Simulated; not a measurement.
Data:

TaTe:
```yaml
crystal:
  lattice:
    - [0.00000, 2.84922, 2.84922]
    - [2.84922, 0.00000, 2.84922]
    - [2.84922, 2.84922, 0.00000]
  atoms:
    - { symbol: Ta, position: [0.00000, 0.00000, 0.00000] }
    - { symbol: Te, position: [0.50000, 0.50000, 0.50000] }
```

This is the PBE-relaxed structure.

Question: All from the unnamed program at the PBE level (PAW), unless another level is named. Give the electronic character.

Answer: metallic (no gap).

Question: What about the density of states at the Fermi level?

Answer: 1.7 states/eV per atom (mean over ±0.08 eV).

Question: What about the formation energy from the elements (no fitted shifts)?

Answer: 78 kJ/mol of atoms.

Question: Predict the gap with spin–orbit coupling.

Answer: none (metallic).

Space group Fm-3m (rock salt). The start of the workflow was typed in or built on a structure type; neither database checked (COD, Materials Project) lists it. Whether it is the stable phase at ambient conditions was not checked. The PBE relaxation kept the symmetry of its start; whether a distortion lowers the energy is not shown. The run is not spin-polarised. Its formation energy is positive at this level, so the cell may be metastable or incomplete. With an odd number of electrons in the cell and no spin polarisation, the count alone makes it a metal. The references are the lowest solids computed at this level, not always the standard phases. Scalar-relativistic: spin–orbit coupling is off unless named, which matters more the heavier the elements.

Potentials: the later of the program's two PAW sets.
